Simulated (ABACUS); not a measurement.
ABACUS run on CdTe (F-43m, 2 atoms in the cell; from Materials Project mp-406, changed as shown): self-consistent single point.

All values come from this method and carry its errors: LDA (PW92), PseudoDojo 0.4 standard norm-conserving LDA (tails mended) pseudopotentials (plane waves; ABACUS).

The change in words: volume scaled by 0.96. Reference geometry (F-43m):
```yaml
crystal:
  lattice:
    - [0.00000, 3.28212, 3.28212]
    - [3.28212, 0.00000, 3.28212]
    - [3.28212, 3.28212, 0.00000]
  atoms:
    - { symbol: Cd, position: [0.00000, 0.00000, 0.00000] }
    - { symbol: Te, position: [0.25000, 0.25000, 0.25000] }
```

Reference input (self-consistent single point, DFT, LDA (PW92), plane waves, PseudoDojo 0.4 standard norm-conserving LDA (tails mended) pseudopotentials): KPT = Gamma 8 8 8 0 0 0; basis_type = pw; dft_functional = PWLDA; ecutwfc = 102 Ry; smearing_method = gaussian; smearing_sigma = 0.000734986 Ry; potentials = PseudoDojo 0.4 standard norm-conserving LDA (tails mended); symmetry = 1; symmetry_prec = 1e-05; ks_solver = dav_subspace; scf_nmax = 100; scf_thr = 1.0e-09 Ry. This run's input differs from it in these lines:

```diff
@@ -25,8 +25,8 @@
 LATTICE_CONSTANT
-8.771375
+8.652829
 
 LATTICE_VECTORS
-   0.0000000000    0.7071067489    0.7071067489
-   0.7071067489    0.0000000000    0.7071067489
-   0.7071067489    0.7071067489    0.0000000000
+   0.0000000000    0.7071067726    0.7071067726
+   0.7071067726    0.0000000000    0.7071067726
+   0.7071067726    0.7071067726    0.0000000000
```

Output, abridged:

```
 SELF-CONSISTENT
 -------------------------------------------
                                 init_chg = atomic

 PW ALGORITHM --------------- ION=   1  ELEC=   1--------------------------------

 Notice: Threshold on eigenvalues was too large.

 Density error is 0.0504954081153
                          Error Threshold = 0.000139668346509
 E_KohnSham     -559.7283551340      -7615.4949619899
 E_Fermi        0.5795282581         7.8848864616

 PW ALGORITHM --------------- ION=   1  ELEC=   2--------------------------------

 Density error is 0.0174102702284
                          Error Threshold = 0.000140265022542
   [... lines left out ...]

 Density error is 1.70211791543e-08
                          Error Threshold = 9.49022426851e-10
 E_KohnSham     -559.7455686695      -7615.7291641556
 E_Fermi        0.5685425216         7.7354178497

 PW ALGORITHM --------------- ION=   1  ELEC=   7--------------------------------

 Density error is 5.25948688501e-10
                          Error Threshold = 4.72810532063e-11
 E_KohnSham     -559.7455686716      -7615.7291641837
 E_KS(sigma->0) -559.7455686716      -7615.7291641837
 E_entropy(-TS) -0.0000000000        -0.0000000000
 E_Fermi        0.5685542288         7.7355771333
 charge density convergence is achieved
 final etot is -7615.7291642 eV
 EFERMI = 7.7355771333 eV

 STATE ENERGY(eV) AND OCCUPATIONS    NSPIN == 1
   [... 25 lines left out ...]

 TOTAL-FORCE (eV/Angstrom)
                       Cd1         0.0000000000         0.0000000000         0.0000000000
                       Te1         0.0000000000         0.0000000000         0.0000000000

 TOTAL-STRESS (KBAR)
       -13.7185653462        -0.0000000000         0.0000000000
        -0.0000000000       -13.7185653462         0.0000000000
        -0.0000000000         0.0000000000       -13.7185653462
 TOTAL-PRESSURE: -13.718565 KBAR

 --------------------------------------------
 !FINAL_ETOT_IS -7615.7291641837391580 eV
 --------------------------------------------
```

The run converged in 7 iterations. Against the reference run the free energy goes down by 18.5 meV/atom, the pressure goes from -2.83 to -1.37 GPa and the gap on the mesh goes from 0.396 to 0.516 eV.

Spin-orbit coupling is left out, which matters for bands and gaps with elements this heavy. The structure comes from a collection of computed structures, made at another level of theory; the collection holds predicted forms beside known ones.

Cost on one core: very roughly 3 core-minutes.

“Tails mended”: in these copies of the files the far tail of each local potential was reset to the Coulomb form.
